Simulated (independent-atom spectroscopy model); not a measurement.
X-ray reflectivity of MoSe₂ / Si

Simulated: specular X-ray reflectivity by Parratt recursion with Névot-Croce roughness and Henke factors; no beam divergence or background; θ is the grazing angle of incidence, not 2θ. Photon energy 8047.8 eV; layers from the top.

| layer | density (g/cm³) | thickness (nm) | roughness of its top (nm) |
| --- | --- | --- | --- |
| MoSe₂ | 6.12 | 1.73 | 0.58 |
| Si | 2.33 | substrate | 0.21 |

```
θ (°)  log₁₀ R
  0.1    -0.02
 0.15    -0.03
  0.2    -0.05
 0.25    -0.72
  0.3    -1.16
 0.35    -1.43
  0.4    -1.63
 0.45    -1.80
  0.5    -1.94
 0.55    -2.07
  0.6    -2.19
 0.65    -2.30
  0.7    -2.40
 0.75    -2.49
  0.8    -2.59
 0.85    -2.68
  0.9    -2.77
 0.95    -2.86
    1    -2.95
 1.05    -3.03
  1.1    -3.12
 1.15    -3.21
  1.2    -3.30
 1.25    -3.38
  1.3    -3.47
 1.35    -3.57
  1.4    -3.66
 1.45    -3.75
  1.5    -3.85
 1.55    -3.94
  1.6    -4.04
 1.65    -4.15
  1.7    -4.25
 1.75    -4.35
  1.8    -4.46
 1.85    -4.57
  1.9    -4.69
 1.95    -4.80
    2    -4.91
 2.05    -5.03
```

The reflectivity stays below one half from 0.25° on. Away from its ends the grid shows no minima deeper than 0.02 in log₁₀ R, and log₁₀ R is -5.0 at 2.05°.
